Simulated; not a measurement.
A run. Input:

Input:
```yaml
crystal:
  lattice:
    - [3.0305443019, 0.0, 0.0]
    - [-1.5152721509, 2.6245283527, 0.0]
    - [0.0, 0.0, 10.503043765]
  atoms:
    - { symbol: Pr, position: [0.0, 0.0, 0.0], spin: 1.87 }
    - { symbol: Pr, position: [0.0, 0.0, 0.5], spin: 1.87 }
    - { symbol: Pr, position: [0.3333333333, 0.6666666667, 0.25], spin: -1.75 }
    - { symbol: Pr, position: [0.6666666667, 0.3333333333, 0.75], spin: -1.75 }
kpoints:
  mp_grid: { grid: [15, 15, 4] }
basis: { xc_grid: 2 }
hamiltonian:
  xc: lda
  pseudopotentials: { kind: paw }
magnetization: { spin_polarized: true }
scf:
  occupations: { method: gaussian, width: 0.1 }
relax:
  f_tol: 0.002
  max_steps: 60
  cell: { stress_tol: 0.008 }
output: { eigenvalues: true, populations: true }
```

Output (shortened):

```
WARN where an SCF of this run starts from atoms to list the orders of its open shells, Pr (sites 0, 1, from 0) starts with 2.02 μB on its 4f shell, in the …
WARN where an SCF of this run starts from atoms to list the orders of its open shells, Pr (sites 2, 3, from 0) starts with -2.02 μB on its 4f shell, in the …
Pr: projections on atomic orbitals take those of the free atom [Kr 4d10] 4f3 5s2 5p6 5d0 6s2, of charge +0.00 (hamiltonian.pseudopotentials.projection_atoms) …
Pseudopotential: Pr, paw, valence charge 13
Functional definition: SPW92
Crystal: 4 atoms, lattice volume = 83.539 Å³
Basis set: ecut = 420 eV, 1583 PW (Γ), exchange–correlation on 48×48×144 points (8 copies of the dense FFT grid, shifted against one another)
Bands: 59, of which v1, the nominal top of the filled ones, is band 26 counted from 1 (25 counted from 0)
Symmetry: 24 space group operations
Space group: P63/mmc (ITA 194), of the structure as read, at distance tolerance 4.4e-5 Å
k-points: 81 of 900
Starting moments: Σ|m| = 7.24 μB on 4 of 4 sites
Mixer restart at iter 1: flushing history
spin=Collinear: Kerker preconditioning applied to the charge; magnetization (m = ρ↑ − ρ↓) channel mixes plain (no charge-response kernel on spin).
SCF 1 converged in 14 iterations: F = -27008.399667 eV  dr2 = 8.43e-9
relax step   1: F+E_penalty+E_count = -27008.39966692 eV  Δ(F+E_penalty+E_count) = +0.000e0 eV  max|allowed force component| = 4.048e-17 eV/Å  Δτ_max = 0.0000 Å  P = +1.164 GPa  Ω = 83.539 Å³  (14 SCF iters, dr2 threshold 1.00e-7 eV, accepted)
Crystal: 4 atoms, lattice volume = 85.972 Å³
Basis set: ecut = 420 eV, 1679 PW (Γ), exchange–correlation on 48×48×144 points (8 copies of the dense FFT grid, shifted against one another)
Starting moments: Σ|m| = 7.24 μB on 4 of 4 sites; this step starts from the density that it was given
spin=Collinear: Kerker preconditioning applied to the charge; magnetization (m = ρ↑ − ρ↓) channel mixes plain (no charge-response kernel on spin).
SCF 2 converged in 11 iterations: F = -27008.408880 eV  dr2 = 2.07e-7
relax step   2: F+E_penalty+E_count = -27008.40887999 eV  Δ(F+E_penalty+E_count) = -9.213e-3 eV  max|allowed force component| = 3.932e-17 eV/Å  Δτ_max = 0.0000 Å  P = -0.262 GPa  Ω = 85.972 Å³  energy of the carried Pulay correction = -1.509e-3 eV  (11 SCF …
Crystal: 4 atoms, lattice volume = 85.577 Å³
spin=Collinear: Kerker preconditioning applied to the charge; magnetization (m = ρ↑ − ρ↓) channel mixes plain (no charge-response kernel on spin).
SCF 3 converged in 9 iterations: F = -27008.409624 eV  dr2 = 7.12e-9
relax step   3: F+E_penalty+E_count = -27008.40962360 eV  Δ(F+E_penalty+E_count) = -7.436e-4 eV  max|allowed force component| = 5.320e-17 eV/Å  Δτ_max = 0.0000 Å  P = -0.081 GPa  Ω = 85.577 Å³  energy of the carried Pulay correction = -1.289e-3 eV  (9 SCF …
Crystal: 4 atoms, lattice volume = 85.339 Å³
Basis set: ecut = 420 eV, 1643 PW (Γ), exchange–correlation on 48×48×144 points (8 copies of the dense FFT grid, shifted against one another)
spin=Collinear: Kerker preconditioning applied to the charge; magnetization (m = ρ↑ − ρ↓) channel mixes plain (no charge-response kernel on spin).
SCF 4 converged in 9 iterations: F = -27008.409983 eV  dr2 = 1.23e-9
relax step   4: F+E_penalty+E_count = -27008.40998343 eV  Δ(F+E_penalty+E_count) = -3.598e-4 eV  max|allowed force component| = 3.238e-17 eV/Å  Δτ_max = 0.0000 Å  P = -0.003 GPa  Ω = 85.339 Å³  energy of the carried Pulay correction = -1.179e-3 eV  (9 SCF …
Crystal: 4 atoms, lattice volume = 85.317 Å³
spin=Collinear: Kerker preconditioning applied to the charge; magnetization (m = ρ↑ − ρ↓) channel mixes plain (no charge-response kernel on spin).
SCF 5 converged in 11 iterations: F = -27008.409998 eV  dr2 = 4.85e-10
relax step   5: F+E_penalty+E_count = -27008.40999779 eV  Δ(F+E_penalty+E_count) = -1.436e-5 eV  max|allowed force component| = 9.252e-17 eV/Å  Δτ_max = 0.0000 Å  P =  0.000 GPa  Ω = 85.317 Å³  energy of the carried Pulay correction = -1.172e-3 eV  (11 SCF …
Crystal: 4 atoms, lattice volume = 85.317 Å³
spin=Collinear: Kerker preconditioning applied to the charge; magnetization (m = ρ↑ − ρ↓) channel mixes plain (no charge-response kernel on spin).
SCF 6 converged in 12 iterations: F = -27008.411463 eV  dr2 = 5.87e-13
relax step   6: F+E_penalty+E_count = -27008.41146311 eV  Δ(F+E_penalty+E_count) = -1.465e-3 eV  max|allowed force component| = 5.320e-17 eV/Å  Δτ_max = 0.0000 Å  P = +0.020 GPa  Ω = 85.317 Å³  stress off target by 5.31e-2 GPa  SCF on the basis re-selected at …
Crystal: 4 atoms, lattice volume = 85.326 Å³
spin=Collinear: Kerker preconditioning applied to the charge; magnetization (m = ρ↑ − ρ↓) channel mixes plain (no charge-response kernel on spin).
SCF 7 converged in 11 iterations: F = -27008.411462 eV  dr2 = 7.27e-11
relax step   7: F+E_penalty+E_count = -27008.41146218 eV  Δ(F+E_penalty+E_count) = +9.256e-7 eV  max|allowed force component| = 2.544e-17 eV/Å  Δτ_max = 0.0000 Å  P = +0.004 GPa  Ω = 85.326 Å³  energy of the carried Pulay correction = -1.486e-5 eV  (11 SCF …
Crystal: 4 atoms, lattice volume = 85.326 Å³
spin=Collinear: Kerker preconditioning applied to the charge; magnetization (m = ρ↑ − ρ↓) channel mixes plain (no charge-response kernel on spin).
SCF 8 converged in 8 iterations: F = -27008.411476 eV  dr2 = 4.46e-13
relax step   8: F+E_penalty+E_count = -27008.41147631 eV  Δ(F+E_penalty+E_count) = -1.413e-5 eV  max|allowed force component| = 1.156e-17 eV/Å  Δτ_max = 0.0000 Å  P = +0.004 GPa  Ω = 85.326 Å³  stress off target by 7.53e-3 GPa  SCF on the basis re-selected at …
the relaxation's final electronic state is not compared with the one that a single-point calculation of its input finds at the relaxed geometry …
SCF converged after 8 iterations
Stability not checked: this state was not tested for a lower state beside it, because too few of the mixer's solves of this state at the end of the SCF gave a …
Magnetization: 0.1988 μB (26.0994 up, 25.9006 down)
Absolute magnetization: 7.2109 μB (∫|ρ↑−ρ↓|, with the PAW one-centre terms)
Spin contamination: 2.5626 ħ² per cell (⟨S²⟩ above its minimum at these occupations)
Per-site moments (μB) at R_I (Å): [(1.7189766123780388, 1.2484042664175135), (1.7189766123780372, 1.2484042664175135), (-1.6328806959906181, 1.2484042664175135), (-1.632880695990618, 1.2484042664175135)]
Free energy (F): -27008.411476 eV
Harris-Foulkes:  -27008.411476 eV  (|F-HF|=1.46e-11)
Internal energy: -27008.275587 eV  (E = F + TS)
E sigma→0 (E₀):  -27008.343531 eV
Entropy (-TS):   -0.135890 eV (-33.972 meV/atom)
Fermi energy:    19.927169 eV
--- Per-component energies (eV) ---
  E_band       = 315.955548
  E_kinetic    = 1426.306990
  E_local      = -1404.640860  (includes V_loc(G=0)·N_el)
  E_nonlocal   = 254.138302
  E_hartree    = 532.086236
  E_xc         = -907.707730
  E_vxc        = -1006.534254  (∫ρ·V_xc dr)
  E_paw        = -21847.575742  (= ΣΔE_a)
  E_vpaw       = -17.487122  (= ΣTr[D̂ρ^β])
  E_aug_tail   = -0.000001  (compensation charges beyond the density's cutoff)
  E_ewald      = -5063.164753
  E_core_change = 2.281971  (= ΣΔE_core)
  E_smearing   = -0.135890  (= −TS)
  E_closure    = 0.000000  (closes the sum)
  Σ components = -27008.411476   (vs F -27008.411476, Δ=0.00e0)
--- Forces (eV/Å), atoms counted from 1 ---
  atom   1  Pr     0.00000000     0.00000000     0.00000000
  atom   2  Pr     0.00000000     0.00000000     0.00000000
  atom   3  Pr     0.00000000     0.00000000     0.00000000
  atom   4  Pr     0.00000000     0.00000000     0.00000000
  max |Σ_I F_I| component: 0.0 eV/Å
--- Stress (GPa, compression-positive) ---
        0.001497       0.000000       0.000000
        0.000000       0.001497       0.000000
        0.000000       0.000000       0.007532
  P = ⅓ Tr σ = 0.0035 GPa (0.035 kbar)
--- Band table (eV; the first three rows and the last of 162) ---
  k-point 0 ↑: bands = ["-16.4106", "-16.2881", "-15.5683", "-15.4129", "0.1494", "1.5922", "2.1354", "4.0015", "4.0499", "4.0499", "4.0963", "4.0963", "4.7446", "4.7446", "4.7988", "4.7988", "17.5095", "18.1085", "18.5080", "18.6667", "19.2652", "19.4136", …
  k-point 1 ↑: bands = ["-16.3951", "-16.3091", "-15.5425", "-15.4333", "0.2680", "1.1317", "2.6538", "3.8165", "4.0563", "4.0563", "4.0891", "4.0891", "4.7530", "4.7530", "4.7913", "4.7913", "17.7309", "18.1716", "18.3582", "18.7387", "19.2470", "19.3922", …
  k-point 2 ↑: bands = ["-16.3547", "-16.3547", "-15.4853", "-15.4853", "0.6105", "0.6105", "3.3202", "3.3202", "4.0722", "4.0722", "4.0722", "4.0722", "4.7726", "4.7726", "4.7726", "4.7726", "18.1291", "18.1291", "18.4768", "18.4768", "19.2346", "19.2346", …
  k-point 80 ↓: bands = ["-15.3506", "-15.3506", "-14.5825", "-14.5825", "0.8765", "0.8765", "0.8828", "0.8828", "1.5022", "1.5022", "1.6736", "1.6736", "2.9563", "2.9563", "3.3667", "3.3667", "17.5492", "17.5492", "18.9288", "18.9288", "19.3747", "19.3747", …
--- Relaxed structure (6 steps of the walk, 6 accepted, 2 SCFs on fresh bases) ---
  F+E_penalty+E_count = -27008.41147631 eV   max|allowed force component| = 1.156e-17 eV/Å   (the final SCF, on the basis selected at the relaxed cell)
  cell:  # Å, volume = 85.3262 Å³
    - [3.026434585254578, -2.882845476991857e-11, 0.0]
    - [-1.5132172926023228, 2.6209692337367003, 0.0]
    - [0.0, 0.0, 10.756956848493235]
  atoms:
    - { symbol: Pr, position: [0.0, 0.0, 0.0] }
    - { symbol: Pr, position: [0.0, 0.0, 0.49999999999999994] }
    - { symbol: Pr, position: [0.33333333333333326, 0.6666666666666666, 0.24999999999999997] }
    - { symbol: Pr, position: [0.6666666666666665, 0.3333333333333333, 0.7499999999999999] }
--- Löwdin populations: 4 sites ---
  site symbol       q [e]    m [muB]
     0     Pr     12.9709     1.9102
     1     Pr     12.9709     1.9102
     2     Pr     12.9781    -1.8107
     3     Pr     12.9781    -1.8107
  spilling = 0.001964 (of n_electrons = 52.000000)
```

Cost: very roughly 11 core-minutes on shared cores.

Space group P6_3/mmc (dhcp (α-La type)). Its axis ratio c/a = 3.55 departs by over 6 % from that of the usual cell of this phase: another minimum, or an error of the functional. Symmetry was held in the LDA relaxation, and the spin order keeps all 24 operations; whether a distortion lowers the energy is not shown. The runs shown start from the moments given; the last run of the workflow has opposite moments on the two inequivalent kinds of site, which leave a small net moment of 0.2 μB per cell (ferrimagnetic), chosen from 3 collinear starts compared on coarse meshes (ties went to the first, and starts can fall back to one state), not a proven ground state. The 4f shell is in the valence, and the state reached may lie above the lowest one. The program gave a warning on the electronic state, which may not be the lowest. No Hubbard U is applied, and LDA then lets the 4f electrons take too much part in the bonding: the relaxed volume is far below that of real dhcp Pr at ambient pressure. Scalar-relativistic: spin–orbit coupling is off unless named, which matters more the heavier the elements.

Potentials: the later of the program's two PAW sets.

The program is a plane-wave DFT code.
